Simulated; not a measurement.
## SrZn$_{2}$C$_{2}$, a known structure type with other elements, at an estimated volume

```xyz
5
Lattice="1.9105 3.3091 0.0000 -1.9105 3.3091 0.0000 0.0000 0.0000 6.5517" Properties=species:S:1:pos:R:3 pbc="T T T"
Zn   -0.0002    2.2062    4.1348
Zn    0.0002    4.4120    2.4169
Sr    0.0000    0.0000    0.0000
C    -0.0002    2.2062    1.7611
C     0.0002    4.4120    4.7906
```

Method: PBE, no spin polarisation; PAW, plane waves to 420 eV, 10×10×5 Γ-centred mesh, fermi-dirac occupations (width 0.0671 eV), atoms fixed.

Problem. Is there a gap?

Solution. It is a metal, with about 4.4 states/eV a cell as the mean within 0.25 eV of the Fermi level, mostly C p (85 %).

Problem. Where is the largest force?

Solution. The largest is on C4 (and as large on other atoms): 1.09 eV/Å, components (0.00, 0.00, 1.09). It makes 73° with the line to a nearest neighbour, Zn2 at 2.30 Å.

Problem. Is it stable against the elements?

Solution. 0.79 eV an atom against the elements' usual phases (free molecules for gases, crystals otherwise, with no correction for O₂ or N₂), so at this geometry it isn't bound against them. Relaxing would lower it.

Problem. What do density and ELF say about some of the short contacts?

Solution. Zn–C at 2.30 Å: least valence density 0.38 e/Å³ and ELF 0.29 there. Sr–C at 2.82 Å: least valence density 0.17 e/Å³ and ELF 0.10 there. Sr–Zn at 3.27 Å: least valence density 0.09 e/Å³ and ELF 0.06 there. These are pseudo-fields; inside the PAW spheres they differ from the all-electron ones.

Origin: a known structure type with other elements, at an estimated volume, so it need not be a known compound. Caveats: many states at the Fermi level without spin polarisation, so a magnetic state may lie lower.

The run behind this (5 atoms in its input) needed 44 s (wall time) on one thread (processor not recorded). The program was a development build.
